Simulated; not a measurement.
Bulk modulus by a P(V) fit from PBE minus that from r²SCAN (% of the latter), each on its own relaxed cell (plane waves, PAW; no spin–orbit coupling, no Hubbard U), by class (classes overlap):

| class | phases | mean | median | mean absolute | 10th percentile | 90th percentile | share above zero (%) |
|---|---|---|---|---|---|---|---|
| elements | 37 | -5 | -7 | 10 | -16 | -1 | 8 |
| intermetallics | 24 | -8 | -7 | 8 | -10 | -6 | 0 |
| oxides of main-group metals | 14 | -10 | -10 | 11 | -15 | -8 | 7 |
| sulfides, selenides and tellurides | 14 | -8 | -8 | 8 | -13 | -2 | 0 |
| nitrides | 19 | -9 | -8 | 9 | -13 | -6 | 0 |
| phosphides, arsenides and antimonides | 12 | -12 | -13 | 12 | -15 | -6 | 0 |
| carbides, borides and silicides | 21 | -7 | -6 | 7 | -13 | -2 | 5 |
| crystals with elements from indium on | 61 | -8 | -8 | 9 | -14 | -3 | 3 |
| all crystals | 153 | -8 | -8 | 9 | -14 | -2 | 3 |

Some cases that may be named, with their rank among the 153 from the lowest: BaTiO3, P4mm (Ba on 1b, Ti on 1a, O on 2c, O on 1a) -29 % (rank 1); Zn, diamond -25 % (rank 2); SnTe, rock salt -8 % (rank 77); AlN, zinc blende -8 % (rank 78); Sb, A7 (α-As type) 13 % (rank 152); Cr, bcc (W type) 69 % (rank 153).

The phases are those computed here (of each formula those with measured values and the lowest at some level), not a balanced benchmark, and neither functional is the truth. Pairs that end in unlike spin orders or unlike minima (c/a over 6 % apart, 30 % for weakly bound crystals), magnets with 4f shells, solids of gases and phases set aside for tests are left out.

7 of the phases carry moments, in the orders computed and without U.

Spin orders computed, not proven ground states: Cr, bcc (W type) with PBE antiferromagnetic; Cr, bcc (W type) with r²SCAN antiferromagnetic. Typed or built starts, not in the databases checked: Zn, diamond. Not the usual ambient phase: Zn, diamond. Unstable at this level: BaTiO3, P4mm (Ba on 1b, Ti on 1a, O on 2c, O on 1a) with r²SCAN; Zn, diamond with r²SCAN; SnTe, rock salt with r²SCAN. All cells were relaxed under the symmetry of their starts (and spin orders); stability against distortions was not tested throughout. Cells of antiferromagnets are given as chemical subcells. Named crystals with no word on spin ran without spin polarisation. Scalar-relativistic: spin–orbit coupling is off unless named, which matters more the heavier the elements.

Potentials: the earlier of the program's two PAW sets.

The program is a plane-wave DFT code.
